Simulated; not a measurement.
The relaxed structure here is a generated cell of ZnCu2SnSe4: the first start was made by a random draw of sites in a space group, and the end was not matched to a known phase here, so it may be hypothetical. Known forms of ZnCu2SnSe4 include space group No. 82.

One stationary structure of ZnCu2SnSe4. Calculation: PBE (plane waves to 420 eV, PAW, scalar-relativistic).

```
CELL_PARAMETERS angstrom
      4.97948     0.00000     0.00000
     -2.48974     4.31236     0.00000
      0.00000     0.00000     7.98744
ATOMIC_POSITIONS crystal
  Cu 0.33333 0.66667 0.50000
  Cu 0.66667 0.33333 0.50000
  Se 0.33333 0.66667 0.20972
  Se 0.33333 0.66667 0.79028
  Se 0.66667 0.33333 0.79028
  Se 0.66667 0.33333 0.20972
  Sn 0.00000 0.00000 0.50000
  Zn 0.00000 0.00000 0.00000
```

Q: Find the space group and the Wyckoff positions (tolerance 0.01 Å).

A: Space group P6/mmm (No. 191); a = b = 4.9795 Å, c = 7.9874 Å, α = β = 90.00°, γ = 120.00°

| atom | site | symmetry | x | y | z |
|---|---|---|---|---|---|
| Cu | 2d | -6m2 | 0.3333 | 0.6667 | 0.5000 |
| Se | 4h | 3m. | 0.3333 | 0.6667 | 0.2097 |
| Sn | 1b | 6/mmm | 0.0000 | 0.0000 | 0.5000 |
| Zn | 1a | 6/mmm | 0.0000 | 0.0000 | 0.0000 |

Q: Give the shortest distances between elements (the closest pairs, up to four, under 3.6 Å).

A: Cu–Se 2.32 Å; Cu–Cu 2.87 Å; Cu–Sn 2.87 Å; Se–Se 2.87 Å.

* **Volume per atom**: 21.44 Å³
* **Density**: 6.07 g/cm³
* **Band gap**: zero (metallic)
* **Density of states at the Fermi level**: about 0.44 states/eV/atom (0.05 eV Fermi–Dirac broadening, 11×11×6 k-mesh)

No spin polarisation in the result.

The run could not lower the symmetry of its start; a shaken copy of this end point relaxes with PBE to Cm (No. 8), 0.46 eV/atom lower.
